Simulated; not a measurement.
## Be₂Si: what symmetry allows forces and stress to be

```xyz
3
Lattice="0.0000 2.6400 2.6400 2.6400 0.0000 2.6400 2.6400 2.6400 0.0000" Properties=species:S:1:pos:R:3 pbc="T T T"
Be    3.9600    3.9600    3.9600
Be    1.3200    1.3200    1.3200
Si    0.0000    0.3750    0.0000
```

Theory: DFT PBEsol, scalar-relativistic, plane waves, PAW.

Plane waves to 420 eV, a k mesh through Γ of 12×12×12 on the computed 3-atom cell and Gaussian smearing (0.10 eV); no spin polarisation.

This distorted cell has space group I4mm, with 8 operations.

Task: Without a calculation: in which directions can each atom feel a force?

Result: A force must be left unchanged by every operation that keeps its atom in place, so it lies in the space that those operations leave fixed. Atoms that the group maps onto each other feel forces of one size.
| atom | site symmetry | operations at the site | equivalent to atom | allowed force (Cartesian) |
| --- | --- | --- | --- | --- |
| Be1 | 2mm. | 4 | 1 | along (0.00, 1.00, 0.00) |
| Be2 | 2mm. | 4 | 1 | along (0.00, 1.00, 0.00) |
| Si3 | 4mm | 8 | 3 | along (0.00, 1.00, 0.00) |

That leaves 2 independent force components of 9, tied by 1 condition that the forces sum to zero, so 1 remains. A relaxation in this cell that keeps the symmetry moves the atoms in these directions alone.

Task: And the stress tensor?

Result: It must be invariant under the point group, which leaves 2 independent components: yz, xz, xy vanish; xx = zz.

Task: Do the computed values obey this?

Result: Yes. Forces (eV/Å):
```
Be1  0.000  1.515  0.000
Be2  0.000  1.515  0.000
Si3  0.000 -3.030  0.000
```

Stress (GPa, compression positive, xx yy zz yz xz xy): 7.07 2.37 7.07 0.00 0.00 0.00. The program imposes the same operations on density, forces and stress, so this confirms the analysis and is no independent test of the calculation.

Cost: the PBEsol single point behind this (3 atoms in its input) needed 2.4 s of wall time on one thread (processor not recorded). The program was a development build.
